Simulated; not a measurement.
Input file for the program:

Input:
```yaml
crystal:
  lattice:
    - [4.2137547133, 0.0, 0.0]
    - [0.0, 4.2137547133, 0.0]
    - [0.0, 0.0, 4.2137547133]
  atoms:
    - { symbol: Ti, position: [0.0, 0.5, 0.5] }
    - { symbol: Ti, position: [0.5, 0.0, 0.5] }
    - { symbol: Ti, position: [0.5, 0.5, 0.0] }
    - { symbol: C, position: [0.5, 0.0, 0.0] }
    - { symbol: C, position: [0.0, 0.5, 0.0] }
    - { symbol: C, position: [0.0, 0.0, 0.5] }
kpoints:
  mp_grid: { grid: [10, 10, 10] }
hamiltonian:
  xc: pbesol
  pseudopotentials: { paw: { folder: ./paw }, kind: paw }
scf:
  occupations: { method: fermi_dirac, width: 0.1 }
phonons:
  method: dfpt
  response_accuracy: low
  eigenvectors: true
  rigid_motions: translations
```

Output (shortened):

```
Pseudopotential: Ti, paw, valence charge 12
Pseudopotential: C, paw, valence charge 4
Functional definition: PBEsol
Crystal: 6 atoms, lattice volume = 74.818 Å³
Basis set: ecut = 420 eV, 1419 PW (Γ), exchange–correlation on 60×60×60 points (8 copies of the dense FFT grid, shifted against one another)
Bands: 30, of which v1, the nominal top of the filled ones, is band 24 counted from 1 (23 counted from 0)
Symmetry: 48 space group operations
k-points: 216 of 1000 (irreducible under 8 space group operations)
SCF iter   1: F=—  HF=-8160.252839 eV  |F-HF|=—  |Δ(HF+E_count)|=         —  Δρ=8.57e-2  dr2=5.05e0  ethr=3.10e-3  ⟨swp⟩=4.0  Hψ=22834  notcnv=0
preconditioner: auto → Kerker (q_TF=auto, 2.534 Å⁻¹)
SCF iter   2: F=—  HF=-8159.348171 eV  |F-HF|=—  |Δ(HF+E_count)|=   9.05e-1  Δρ=4.31e-2  dr2=1.29e0  ethr=3.10e-3  ⟨swp⟩=2.1  Hψ=11486  notcnv=0
SCF iter   3: F=—  HF=-8158.933220 eV  |F-HF|=—  |Δ(HF+E_count)|=   4.15e-1  Δρ=9.18e-3  dr2=1.34e-1  ethr=2.69e-3  ⟨swp⟩=2.0  Hψ=10119  notcnv=0
SCF iter   4: F=—  HF=-8158.892360 eV  |F-HF|=—  |Δ(HF+E_count)|=   4.09e-2  Δρ=3.31e-3  dr2=1.46e-2  ethr=2.79e-4  ⟨swp⟩=2.0  Hψ=8890  notcnv=0
SCF iter   5: F=—  HF=-8158.891899 eV  |F-HF|=—  |Δ(HF+E_count)|=   4.61e-4  Δρ=7.59e-4  dr2=3.92e-4  ethr=3.04e-5  ⟨swp⟩=2.0  Hψ=9264  notcnv=0
SCF iter   6: F=—  HF=-8158.892216 eV  |F-HF|=—  |Δ(HF+E_count)|=   3.18e-4  Δρ=2.14e-4  dr2=3.22e-5  ethr=8.17e-7  ⟨swp⟩=2.1  Hψ=10029  notcnv=0
SCF iter   7: F=—  HF=-8158.892246 eV  |F-HF|=—  |Δ(HF+E_count)|=   2.98e-5  Δρ=3.67e-5  dr2=9.04e-7  ethr=6.72e-8  ⟨swp⟩=2.0  Hψ=9196  notcnv=0
SCF iter   8: F=—  HF=-8158.892246 eV  |F-HF|=—  |Δ(HF+E_count)|=   2.46e-7  Δρ=6.93e-6  dr2=3.10e-8  ethr=1.88e-9  ⟨swp⟩=2.0  Hψ=9039  notcnv=0
SCF iter  11: F=-8158.892246 eV  HF=-8158.892246 eV  |F-HF|=1.82e-12  |Δ(HF+E_count)|=  9.09e-12  Δρ=7.60e-8  dr2=4.83e-12  ethr=1.00e-12  ⟨swp⟩=5.1  Hψ=25984  notcnv=0
SCF 1 converged in 11 iterations: F = -8158.892246 eV  dr2 = 4.83e-12
DFPT response loops at Γ: preconditioner auto → Kerker (q_TF=auto, 2.534 Å⁻¹) (partly filled bands, converged f_vac=0.003) …
SCF converged after 11 iterations
Free energy (F): -8158.892246 eV
Harris-Foulkes:  -8158.892246 eV  (|F-HF|=1.82e-12)
Internal energy: -8158.748308 eV  (E = F + TS)
E sigma→0 (E₀):  -8158.820277 eV
Entropy (-TS):   -0.143938 eV (-23.990 meV/atom)
Fermi energy:    10.976286 eV
--- Per-component energies (eV) ---
  E_band       = -488.013028
  E_kinetic    = 1084.603688
  E_local      = -3134.410652  (includes V_loc(G=0)·N_el)
  E_nonlocal   = 257.768828
  E_hartree    = 1223.640326
  E_xc         = -483.014657
  E_vxc        = -604.641374  (∫ρ·V_xc dr)
  E_paw        = -3336.253813  (= ΣΔE_a)
  E_vpaw       = -538.613888  (= ΣTr[D̂ρ^β])
  E_aug_tail   = -0.000209  (compensation charges beyond the density's cutoff)
  E_ewald      = -3771.563274
  E_core_change = 0.481455  (= ΣΔE_core)
  E_smearing   = -0.143938  (= −TS)
  E_closure    = 0.000000  (closes the sum)
  Σ components = -8158.892246   (vs F -8158.892246, Δ=0.00e0)
  [band-id]    e_kinetic+e_local+e_nonlocal+2·e_hartree+e_vxc+e_vpaw+e_augmentation_tail = -488.012956   (vs E_band -488.013028, Δ=7.17e-5)
--- Band table (eV; the first three rows and the last of 216) ---
  k-point 0: bands = ["-45.1361", "-45.0368", "-45.0368", "-21.6984", "-21.6984", "-21.6984", "-21.4308", "-21.4308", "-21.4308", "-21.3146", "-21.3146", "-21.3146", "-0.5604", "1.7828", "1.7828", "8.1515", "8.6184", "8.6184", "8.6184", "10.2763", "10.2763", …
  k-point 1: bands = ["-45.1340", "-45.0389", "-45.0368", "-21.6930", "-21.6930", "-21.6900", "-21.4325", "-21.4325", "-21.4316", "-21.3251", "-21.3184", "-21.3184", "-0.4889", "1.7525", "1.8469", "8.1091", "8.5840", "8.5840", "8.6117", "10.2292", "10.2292", …
  k-point 2: bands = ["-45.1278", "-45.0451", "-45.0368", "-21.6781", "-21.6781", "-21.6655", "-21.4378", "-21.4378", "-21.4339", "-21.3551", "-21.3281", "-21.3281", "-0.2824", "1.6545", "2.0251", "7.8864", "8.4950", "8.4950", "8.7293", "10.1497", "10.1497", …
  k-point 215: bands = ["-45.0696", "-45.0696", "-45.0696", "-21.8358", "-21.6706", "-21.6706", "-21.6706", "-21.3639", "-21.3639", "-21.2690", "-21.2690", "-21.2690", "2.6129", "2.6129", "2.6129", "5.7765", "6.5595", "6.5595", "6.5595", "8.0237", "8.0237", …
--- Phonons (Γ-DFPT): 4 representative perturbations + reference, on 216 of 1000 k-points (Σ response iterations 12) ---
  ASR residual: 1.782e-3 → 0.000e0 eV/Å²; symmetrization residual: 1.145e-5 eV/Å²
  ASR residual per site (eV/Å²): 1.78e-3 1.78e-3 1.78e-3 2.10e-4 2.10e-4 2.10e-4
  Γ frequencies (cm⁻¹): 0.00 0.00 0.00 80.54 80.54 80.54 171.04 171.04 171.04 268.85 268.85 268.85 435.58 435.58 435.58 565.19 565.19 565.19
  non-analytic LO–TO correction: not included (Born effective charges unavailable; polar crystals: no LO–TO splitting at Γ)
```

Cost: roughly 3 core-minutes on shared cores.

Space group Pm-3m. The start of the workflow was typed in or built on a structure type; neither database checked (COD, Materials Project) lists it. It is not the phase usual at ambient conditions (space group No. 225). Symmetry was held in the PBEsol relaxation; whether a distortion lowers the energy is not shown. The run is not spin-polarised. Its formation energy is positive at this level, so the cell may be metastable or incomplete. As this level gives no gap, phonon frequencies hold no LO–TO term and depend on the k-mesh and smearing (Fermi–Dirac, 0.1 eV here).

Potentials: the earlier of the program's two PAW sets. The files were generated under PBE; for other functionals the program regenerates the frozen cores, and for LDA and PBEsol the local potential too.

The program is a plane-wave DFT code.
